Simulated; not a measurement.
SiSe2 (SiS2 type, space group Ibam): scan of one atom of the cell

Starting cell, SiSe2 (SiS2 type, space group Ibam):

```
CELL_PARAMETERS angstrom
     -3.15068     4.65079     2.92779
      3.15068    -4.65079     2.92779
      3.15068     4.65079    -2.92779
ATOMIC_POSITIONS crystal
  Se 0.87171 0.79484 0.66655
  Se 0.37171 0.70516 0.07686
  Se 0.62829 0.29484 0.92314
  Se 0.12829 0.20516 0.33345
  Si 0.75000 0.75000 0.00000
  Si 0.25000 0.25000 0.00000
```

In this cell atom 2 (Se, nearest neighbour Si at 2.289 Å; its periodic images, 5.9 Å or more away, move with it) is moved by s towards the nearest neighbour, unit vector (-0.565, 0.521, -0.640); all other atoms and the cell stay fixed.

Level of theory: PBEsol (plane waves to 420 eV, PAW, scalar-relativistic). k mesh 6×6×6 (Γ-centred), Fermi-Dirac smearing 0.05 eV. Energies are smeared free energies. Compression counts positive. F∥ is the force on the atom along that direction. F⊥ is the part of the force across the line. SiSe2 was relaxed with its symmetry unable to fall. The zero of ΔE is the undisplaced structure.

| s (Å) | ΔE (meV/cell) | |F⊥| (eV/Å) | F∥ (eV/Å) | P (GPa) |
|---|---|---|---|---|
| -0.230 | 255 | 0.631 | 1.946 | -1.64 |
| -0.184 | 172 | 0.516 | 1.678 | -1.40 |
| -0.138 | 102 | 0.394 | 1.359 | -1.11 |
| -0.092 | 48 | 0.266 | 0.980 | -0.79 |
| -0.046 | 13 | 0.135 | 0.531 | -0.42 |
| 0.000 | 0 | 0.001 | -0.001 | 0.01 |
| 0.046 | 14 | 0.138 | -0.630 | 0.48 |
| 0.092 | 60 | 0.277 | -1.374 | 1.02 |
| 0.138 | 143 | 0.417 | -2.253 | 1.64 |
| 0.184 | 269 | 0.555 | -3.292 | 2.34 |
| 0.230 | 448 | 0.692 | -4.520 | 3.13 |

What the scan shows:

| Property | Result |
|---|---|
| Energy at s = 0.230 Å | 448 meV/cell |
| Force along the line at s = -0.230 Å | 1.95 eV/Å |
| Symmetry of the curve | not even: the positive side lies higher at ±0.230 Å |
| Shape of the curve | a single well with its minimum at or next to zero displacement |
| Force constant k = d²E/ds² at s = 0 (finite differences) | 12.6 eV/Å² |
| Harmonic estimate at the end of the scan | ½ks² = 332 meV/cell against the computed 448 meV/cell, so the well is stiffer than harmonic there |

(For displaced atoms, the force is minus the slope of the energy, and its curvature is a force constant, which sets phonon frequencies.)
